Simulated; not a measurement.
Input for the program (plane-wave DFT, PAW):

```yaml
crystal:
  lattice:
    - [3.4364, 0.0, 0.0]
    - [-1.7182, 2.9760096976, 0.0]
    - [0.0, 0.0, 34.0]
  atoms:
    - { symbol: "Y", position: [0.3333333333, 0.6666666667, 0.5407553926] }
    - { symbol: "Y", position: [0.6666666667, 0.3333333333, 0.4592446074] }
    - { symbol: "N", position: [0.0, 0.0, 0.5] }
    - { symbol: O, position: [0.6666666667, 0.3333333333, 0.5808912168] }
    - { symbol: O, position: [0.3333333333, 0.6666666667, 0.4191087832] }
  periodic: [true, true, false]
basis:
  ecutwfc: 420
kpoints:
  mp_grid: { grid: [6, 6, 1] }
hamiltonian:
  xc: pbe
  dispersion: d3bj
scf:
  occupations: { method: gaussian, width: 0.1 }
output:
  forces: true
  stress: true
  eigenvalues: true
```

It can be run as
```bash
dft run input.yaml --threads 1 --pin off --backend cpu --events-out ev --progress --plain --runs-dir out  # memory cap (--max-ram) not shown
```

All numbers below come from DFT PBE+D3(BJ), scalar-relativistic, plane waves, PAW.

From the run's log, abridged (iterations and final results):

```
SCF iter   1: F=—  HF=-9221.348453 eV  |F-HF|=—  |Δ(HF+E_count)|=         —  Δρ=4.55e-3  dr2=1.81e-1  ethr=1.77e-3  ⟨swp⟩=10.1  Hψ=1248  notcnv=0
SCF iter   2: F=—  HF=-9221.339029 eV  |F-HF|=—  |Δ(HF+E_count)|=   9.42e-3  Δρ=3.31e-3  dr2=9.73e-2  ethr=4.65e-4  ⟨swp⟩=1.4  Hψ=248  notcnv=0  defer=3
SCF iter   3: F=—  HF=-9221.333566 eV  |F-HF|=—  |Δ(HF+E_count)|=   5.46e-3  Δρ=2.22e-3  dr2=4.78e-2  ethr=2.50e-4  ⟨swp⟩=1.9  Hψ=190  notcnv=0  defer=3
SCF iter   4: F=—  HF=-9221.329246 eV  |F-HF|=—  |Δ(HF+E_count)|=   4.32e-3  Δρ=4.45e-4  dr2=1.44e-3  ethr=1.23e-4  ⟨swp⟩=2.4  Hψ=245  notcnv=0  defer=3
SCF iter   5: F=—  HF=-9221.329331 eV  |F-HF|=—  |Δ(HF+E_count)|=   8.44e-5  Δρ=6.18e-4  dr2=1.02e-3  ethr=3.69e-6  ⟨swp⟩=3.3  Hψ=397  notcnv=0  defer=3
SCF iter   6: F=—  HF=-9221.329073 eV  |F-HF|=—  |Δ(HF+E_count)|=   2.58e-4  Δρ=1.13e-4  dr2=5.28e-5  ethr=2.63e-6  ⟨swp⟩=2.9  Hψ=330  notcnv=0  defer=3
SCF iter   7: F=—  HF=-9221.329047 eV  |F-HF|=—  |Δ(HF+E_count)|=   2.60e-5  Δρ=4.98e-5  dr2=7.41e-6  ethr=1.35e-7  ⟨swp⟩=3.4  Hψ=407  notcnv=0  defer=5
SCF iter   8: F=—  HF=-9221.329047 eV  |F-HF|=—  |Δ(HF+E_count)|=   4.06e-7  Δρ=1.12e-5  dr2=4.38e-7  ethr=1.90e-8  ⟨swp⟩=3.0  Hψ=340  notcnv=0  defer=6
SCF iter   9: F=-9221.329047 eV  HF=-9221.329047 eV  |F-HF|=4.56e-8  |Δ(HF+E_count)|=   1.04e-7  Δρ=1.57e-6  dr2=5.86e-9  ethr=2.56e-10  ⟨swp⟩=17.9  Hψ=1192  notcnv=0
SCF 1 converged in 9 iterations: F = -9221.329047 eV  dr2 = 5.86e-9
SCF converged after 9 iterations
Free energy (F): -9221.329047 eV
Harris-Foulkes:  -9221.329047 eV  (|F-HF|=4.56e-8)
Internal energy: -9221.286312 eV  (E = F + TS)
E sigma→0 (E₀):  -9221.307680 eV
Entropy (-TS):   -0.042735 eV (-8.547 meV/atom)
Fermi energy:    -8.949500 eV
--- Per-component energies (eV) ---
  E_band       = -855.118513
  E_kinetic    = 1084.380191
  E_local      = -86655.385741  (includes V_loc(G=0)·N_el)
  E_nonlocal   = 240.460241
  E_hartree    = 42666.394756
  E_xc         = -555.115642
  E_vxc        = -663.604117  (∫ρ·V_xc dr)
  E_paw        = -6091.431114  (= ΣΔE_a)
  E_vpaw       = -193.769571  (= ΣTr[D̂ρ^β])
  E_aug_tail   = 0.004750  (compensation charges beyond the density's cutoff)
  E_ewald      = 40090.254784
  E_disp       = -0.848537  (pairwise vdW)
  E_smearing   = -0.042735  (= −TS)
--- Forces (eV/Å), atoms counted from 1 ---
  atom   1  Y      0.00000000     0.00000000     4.31624713
  atom   2  Y      0.00000000     0.00000000    -4.31624713
  atom   3  N      0.00000000     0.00000000     0.00000000
  atom   4  O      0.00000000     0.00000000    -3.44757418
  atom   5  O      0.00000000     0.00000000     3.44757418
--- 2D stress c σ (N/m, compression-positive) ---
       -1.420565       0.000000       0.000000
        0.000000      -1.420565       0.000000
        0.000000       0.000000       0.000000
  P = ½ c Tr σ = -1.4206 N/m
--- Band table (eV; the first three rows and the last of 7) ---
  k-point 0: bands = ["-49.2235", "-49.1486", "-29.7945", "-29.1473", "-28.9355", "-28.9355", "-28.8854", "-28.8854", "-23.9111", "-23.7661", "-20.7668", "-11.9215", "-10.6500", "-10.6500", "-9.9544", "-9.3786", "-9.3786", "-8.9508", "-8.7390", "-8.7390", "-4.5833", "-4.4900", "-4.4900", "-3.6570", "-3.2469"]
  k-point 1: bands = ["-49.1980", "-49.1320", "-29.7018", "-29.2795", "-29.1346", "-29.0051", "-28.9972", "-28.9105", "-23.7909", "-23.7323", "-20.7741", "-11.5674", "-10.9412", "-10.5430", "-9.8901", "-9.4935", "-9.4404", "-9.3626", "-8.9290", "-8.7839", "-5.3717", "-4.2886", "-3.9404", "-3.0144", "-2.9494"]
  k-point 2: bands = ["-49.1438", "-49.1011", "-29.7782", "-29.5802", "-29.3656", "-29.1048", "-29.0034", "-28.9733", "-23.7217", "-23.6832", "-20.6999", "-11.6122", "-10.9409", "-10.5098", "-10.0534", "-9.7793", "-9.4820", "-9.3645", "-9.0327", "-9.0202", "-6.3489", "-3.6111", "-3.0812", "-2.5978", "-1.8897"]
  k-point 6: bands = ["-49.0903", "-49.0903", "-29.6703", "-29.6200", "-29.6200", "-29.3426", "-29.0804", "-29.0804", "-23.6443", "-23.6443", "-20.6672", "-11.1591", "-11.1591", "-10.4394", "-10.1340", "-10.0582", "-9.4655", "-9.4655", "-9.3389", "-9.3389", "-4.1542", "-4.1542", "-4.0184", "-2.4687", "-1.7295"]
```

The calculation finished and met its thresholds.

The k mesh is coarse. Spin polarisation was left out, and a magnetic state may lie lower.

Run time: the PBE+D3(BJ) single point behind this (5 atoms in its input) took 5.1 s of wall time on one thread (processor not recorded). The program was a development build.
